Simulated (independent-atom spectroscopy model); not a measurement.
## X-ray reflectivity of CuO / GaN / Ru / GaAs

Calculated: specular X-ray reflectivity by Parratt recursion with Névot-Croce roughness and Henke factors; no beam divergence or background; θ is the grazing angle of incidence, not 2θ. Photon energy 8047.8 eV; layers from the top.

```tsv
layer	density (g/cm³)	thickness (nm)	roughness of its top (nm)
CuO	6.03	22.3	0.4
GaN	6.1	19.7	0.5
Ru	11.86	2.28	0.76
GaAs	5.32	substrate	0.11
```

| θ (°) | log₁₀ R |
| --- | --- |
| 0.07 | 0.00 |
| 0.09 | 0.00 |
| 0.11 | -0.01 |
| 0.13 | -0.01 |
| 0.15 | -0.01 |
| 0.17 | -0.01 |
| 0.19 | -0.01 |
| 0.21 | -0.01 |
| 0.23 | -0.02 |
| 0.25 | -0.02 |
| 0.27 | -0.02 |
| 0.29 | -0.03 |
| 0.31 | -0.04 |
| 0.33 | -0.08 |
| 0.35 | -0.89 |
| 0.37 | -0.48 |
| 0.39 | -1.50 |
| 0.41 | -0.62 |
| 0.43 | -1.07 |
| 0.45 | -1.79 |
| 0.47 | -0.93 |
| 0.49 | -1.06 |
| 0.51 | -2.14 |
| 0.53 | -1.55 |
| 0.55 | -1.16 |
| 0.57 | -1.35 |
| 0.59 | -2.25 |
| 0.61 | -1.86 |
| 0.63 | -1.42 |
| 0.65 | -1.50 |
| 0.67 | -2.09 |
| 0.69 | -2.39 |
| 0.71 | -1.73 |
| 0.73 | -1.64 |
| 0.75 | -1.94 |
| 0.77 | -2.72 |
| 0.79 | -2.20 |
| 0.81 | -1.86 |
| 0.83 | -1.92 |
| 0.85 | -2.40 |
| 0.87 | -2.87 |
| 0.89 | -2.23 |
| 0.91 | -2.05 |
| 0.93 | -2.22 |
| 0.95 | -2.83 |
| 0.97 | -2.86 |
| 0.99 | -2.35 |
| 1.01 | -2.27 |
| 1.03 | -2.53 |
| 1.05 | -3.22 |

The reflectivity stays below one half from 0.35° on. Away from its ends the grid shows 9 minima deeper than 0.02 in log₁₀ R, and log₁₀ R is -3.2 at 1.05°.
